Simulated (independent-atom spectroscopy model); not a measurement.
**X-ray reflectivity of SrTiO₃ / SiC / AlN / GaN**

Simulated: specular X-ray reflectivity by Parratt recursion with Névot-Croce roughness and Henke factors; no beam divergence or background; θ is the grazing angle of incidence, not 2θ. Photon energy 8047.8 eV; layers from the top.

```
 layer  density (g/cm³)  thickness (nm)  roughness of its top (nm)
SrTiO₃             4.51            12.9                       0.71
   SiC             3.15            9.99                       0.96
   AlN             2.79            2.18                       0.58
   GaN             6.15       substrate                       0.43
```

| θ (°) | log₁₀ R |
| --- | --- |
| 0.09 | -0.01 |
| 0.13 | -0.02 |
| 0.17 | -0.03 |
| 0.21 | -0.04 |
| 0.25 | -0.07 |
| 0.29 | -0.36 |
| 0.33 | -0.14 |
| 0.37 | -1.35 |
| 0.41 | -1.53 |
| 0.45 | -1.42 |
| 0.49 | -2.26 |
| 0.53 | -2.41 |
| 0.57 | -1.83 |
| 0.61 | -1.95 |
| 0.65 | -2.67 |
| 0.69 | -3.47 |
| 0.73 | -2.59 |
| 0.77 | -2.65 |
| 0.81 | -3.44 |
| 0.85 | -3.65 |
| 0.89 | -2.90 |
| 0.93 | -2.88 |
| 0.97 | -3.35 |
| 1.01 | -6.36 |
| 1.05 | -3.61 |
| 1.09 | -3.39 |
| 1.13 | -3.72 |
| 1.17 | -5.56 |
| 1.21 | -4.05 |
| 1.25 | -3.68 |
| 1.29 | -3.84 |
| 1.33 | -4.60 |
| 1.37 | -4.97 |
| 1.41 | -4.21 |
| 1.45 | -4.20 |
| 1.49 | -4.74 |
| 1.53 | -5.82 |
| 1.57 | -4.64 |
| 1.61 | -4.48 |
| 1.65 | -4.78 |
| 1.69 | -5.80 |
| 1.73 | -5.24 |
| 1.77 | -4.88 |
| 1.81 | -5.03 |
| 1.85 | -5.75 |
| 1.89 | -5.79 |
| 1.93 | -5.25 |
| 1.97 | -5.25 |
| 2.01 | -5.68 |
| 2.05 | -6.17 |

The reflectivity stays below one half from 0.37° on. Away from its ends the grid shows 11 minima deeper than 0.02 in log₁₀ R, and log₁₀ R is -6.2 at 2.05°.
